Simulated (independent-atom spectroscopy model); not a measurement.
# X-ray reflectivity of InSb / Sc / ZrO₂ / Ru / Al₂O₃

Simulated: specular X-ray reflectivity by Parratt recursion with Névot-Croce roughness and Henke factors; no beam divergence or background; θ is the grazing angle of incidence, not 2θ. Photon energy 10000 eV; layers from the top.

```
layer  density (g/cm³)  thickness (nm)  roughness of its top (nm)
 InSb             5.11            8.66                       0.62
   Sc             2.95            2.91                       0.81
 ZrO₂             5.41             4.4                       0.93
   Ru            11.73            19.9                       0.93
Al₂O₃             3.95       substrate                       0.84
```

```tsv
θ (°)	log₁₀ R
0.07	-0.02
0.09	-0.03
0.11	-0.03
0.13	-0.04
0.15	-0.05
0.17	-0.06
0.19	-0.08
0.21	-0.10
0.23	-0.14
0.25	-0.22
0.27	-0.41
0.29	-0.55
0.31	-0.26
0.33	-0.17
0.35	-0.20
0.37	-0.35
0.39	-0.93
0.41	-2.51
0.43	-1.79
0.45	-1.51
0.47	-1.42
0.49	-1.75
0.51	-2.91
0.53	-2.24
0.55	-1.99
0.57	-2.28
0.59	-2.72
0.61	-2.37
0.63	-2.26
0.65	-2.56
0.67	-3.03
0.69	-2.52
0.71	-2.25
0.73	-2.29
0.75	-2.61
0.77	-3.38
0.79	-5.24
0.81	-3.90
0.83	-4.16
0.85	-3.73
```

The reflectivity stays below one half from 0.37° on. Away from its ends the grid shows 7 minima deeper than 0.02 in log₁₀ R, and log₁₀ R is -3.7 at 0.85°.
